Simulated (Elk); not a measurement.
The cell is the one relaxed in the Materials Project (mp-978679), not relaxed further here; entries there can be hypothetical.

A run on SmI: DFT, AM05, all-electron APW+lo, Dirac cores, scalar-relativistic bands (Elk 11.2.3 with local patches). The input:

```
tasks
  0
  110
  115
  15

xctype
  30

rgkmax
  8.0

gmaxvr
  16.0

lmaxapw
  10

lmaxo
  7

lmaxi
  3

nrmtscf
  2.0

nempty
  8

epspot
  1e-06

epsengy
  1e-05

maxscl
  120

hmaxvr
  6.0

lradstp
  4

swidth
  0.003

reducebf
  0.5

spinpol
  .true.

tforce
  .true.

sppath
  './'

avec
  7.46208603853 0.00000000000 0.00000000000
  -3.73104301926 6.46235607460 0.00000000000
  0.00000000000 0.00000000000 8.64991933834

atoms
  2
  'Sm.in'
  1
  0.000000000000 0.000000000000 0.000000000000   0.000 0.000 -0.500
  'I.in'
  1
  0.333333333333 0.666666666667 0.500000000000   0.000 0.000 0.000

ngridk
  8 8 6
```

Sphere radii set in the species files: Sm 2.80, I 2.60 bohr.

Messages:

```
Error(init0): requested spin-polarised run with spin-unpolarised
 exchange-correlation functional
```

**Question.** Can this result be used?

**Answer.** No result was made: Error(init0): requested spin-polarised run with spin-unpolarised exchange-correlation functional.

Cost: the Elk run behind this (2 atoms in its input) lasted 0.09 s of wall time on one thread (processor not recorded).
